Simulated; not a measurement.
An input (plane waves, PAW) for NaFeO2-type KAcS2 that has something wrong with it:

```yaml
crystal:
  lattice:
    - [2.217475320597, 1.280259973285, 7.417409085097]
    - [-2.217475320597, 1.280259973285, 7.417409085097]
    - [0.0, -2.56051994652, 7.417409085106]
  atoms:
    - { symbol: K, position: [0.5, 0.5, 0.5] }
    - { symbol: Ac, position: [0.0, 0.0, 0.0] }
    - { symbol: S, position: [0.2621069406, 0.2621069406, 0.2621069406] }
    - { symbol: S, position: [0.7378930594, 0.7378930594, 0.7378930594] }
basis:
  ecutwfc: "30 meV"
  ecutrho_ratio: 5
kpoints:
  mp_grid: { grid: [6, 6, 6] }
hamiltonian:
  xc: pbe
scf:
  occupations: { method: gaussian, width: 0.05 }
  max_iter: 50
output:
  forces: true
  stress: true
```

Launched as:
```sh
dft run input.yaml --threads 2 --pin off --max-ram 3072MiB --backend cpu --events-out ev --progress --plain --runs-dir out
```

What is wrong with it?

A cutoff in the wrong unit. Against the sound input: basis.ecutwfc: 600 → "30 meV" (the cap on iterations is only a precaution).

What the program printed:

```
Error: inconsistent input (basis.ecutwfc, kpoints): the smallest per-k basis holds n_pw = 0 plane waves (k-point 1, counted from 0 among those solved) but the deck needs at least 22 band(s) per channel, and no run solves more bands than the smallest per-k basis has plane waves; raise basis.ecutwfc until the smallest per-k basis, which caps the automatic band count, holds at least 22 plane waves
```

The input was refused before any iteration. It ran for 0.08 s on 2 threads of AMD EPYC 7R43 64-Core Processor (Zen 3) (shared host), peak memory 0.1 GiB. The run before the change (PBE, 600 eV, 6×6×6 mesh) gave:

| run | P (GPa) | gap on the mesh (eV) | cell moment (μB) | largest force component (eV/Å) |
| --- | --- | --- | --- | --- |
| sound | 0.0 | 2.89 | – | 0.000 |

The start was a prototype's sites filled with these elements, not a measured cell.

Of that run: Semilocal functionals underestimate band gaps, commonly by a third or more.
